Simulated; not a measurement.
MoS₂ in space group R3m (No. 160; Mo on 3a, S on 3a, S on 3a) at seven volumes, PBE+D3(BJ) in a plane-wave PAW code, shape and atoms relaxed at each. One row is withheld.

```csv
V (Å³/atom),P (GPa),gap on the k-mesh (eV)
15.666,6.95,0.37
16.182,3.93,0.52
16.698,1.65,0.65
17.215,0.00,0.79
17.731,?,?
18.248,-1.84,1.05
18.764,-2.30,1.17
```

Q: Fit the shown pressures and predict the withheld one.

A: P = (3/2)B₀(x^(7/2) − x^(5/2))[1 + (3/4)(B′ − 4)(x − 1)] with x = (V₀/V)^(2/3). Least squares on the six rows gives V₀ = 17.223 Å³/atom, B₀ = 45.1 GPa, B′ = 11.09. At V = 17.731, x = 0.9808 and P = -1.11 GPa. The run itself gave -1.17 GPa.

Q: Do the same for the gap.

A: A parabola in y = ln(V/V₀) gives E_g = 0.79 + (4.4)y + (0)y² eV; at y = 0.0291 that is 0.92 eV. The run gave 0.92 eV.

The cell was relaxed with PBE+D3(BJ) under the symmetry of its start. No spin polarisation was allowed. Spin–orbit coupling is left out wherever it is not named.

Potentials: the later of the program's two PAW sets.
